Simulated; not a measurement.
PtS in space group P4_2/mmc (No. 131; Pt on 2c, S on 2e) under volume change, LDA (plane waves, PAW), shape and atoms relaxed at each volume.

| V (Å³/atom) | E − E(relaxed) (meV/atom) | P (GPa) | gap on the k-mesh (eV) |
|---|---|---|---|
| 16.336 | 77.1 | 16.39 | 0.32 |
| 16.875 | (withheld) | (withheld) | 0.64 |
| 17.413 | 7.8 | 4.74 | 0.63 |
| 17.952 | 0.0 | 0.00 | 0.56 |
| 18.490 | 7.1 | -4.10 | 0.48 |
| 19.029 | (withheld) | (withheld) | (withheld) |
| 19.568 | 57.6 | -10.62 | 0.30 |

Task: What belongs in the gaps?

Result: 
- 19.029, E − E(relaxed) (meV/atom): 26.9
- 19.029, P (GPa): -7.62
- 19.029, gap on the k-mesh (eV): 0.39
- 16.875, E − E(relaxed) (meV/atom): 32.6
- 16.875, P (GPa): 10.18

Task: What does a third-order Birch–Murnaghan fit give for V₀, B₀ and B′?

Result: V₀ = 17.95 Å³/atom, B₀ = 146 GPa, B′ = 3.8.

The workflow started from a Materials Project entry (that database holds measured and hypothetical structures alike); the Crystallography Open Database files this formula in space group No. 131, but the cells were not matched. Its standing as an ambient phase is unchecked. Symmetry was held in the LDA relaxation; whether a distortion lowers the energy is not shown. The run is not spin-polarised. Spin–orbit coupling is left out wherever it is not named.

Potentials: the later of the program's two PAW sets.
